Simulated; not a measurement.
B₂Ru: reading a single point

```
B Ru
1.0
     4.65836    0.00000    0.00000
     0.00000    2.87324    0.00000
     0.00000    0.00000    4.05663
B Ru
4 2
Cartesian
  0.2748 0.7183 2.5922
  2.0543 0.7183 2.5922
  2.6040 2.1549 1.4644
  4.3835 2.1549 1.4644
  1.1646 0.7183 0.6117
  3.4938 2.1549 3.4449
```

Method: PBE, no spin polarisation; PAW, plane waves to 420 eV, 7×10×7 Γ-centred mesh, fermi-dirac occupations (width 0.1 eV), atoms fixed.

(1) Where is the largest force?

(2) What is the formation energy?

(3) Give the Bader charges.

(4) What does the stress say?

(5) What happens at the Fermi level?

Origin: a database entry at a rescaled volume.

Answers

(1) The largest is on B1 (and as large on other atoms): 0.45 eV/Å, components (-0.41, 0.00, -0.19). It makes 155° with the line to a nearest neighbour, B2 at 1.78 Å, pointing away from it.

(2) -0.28 eV an atom against the elements' usual phases (free molecules for gases, crystals otherwise, with no correction for O₂ or N₂), so it is bound against them; other compounds may still compete. Relaxing would lower it.

(3) Bader charges in e: B -0.09, Ru +0.18. In the mean Ru gives up most and B takes most, against the order of Pauling's electronegativities.

(4) The pressure is -0.7 GPa (compression positive), so with the atoms held at these fractions the cell would first shrink. The principal stresses -1.8, -0.6, 0.4 GPa differ, so its shape would change too.

(5) It is a metal, with about 1.2 states/eV a cell as the mean within 0.25 eV of the Fermi level, mostly Ru d (64 %) and B p (31 %).

Cost: the run behind this (6 atoms in its input) needed 86 s of wall time on one thread (processor not recorded). The program was a development build.
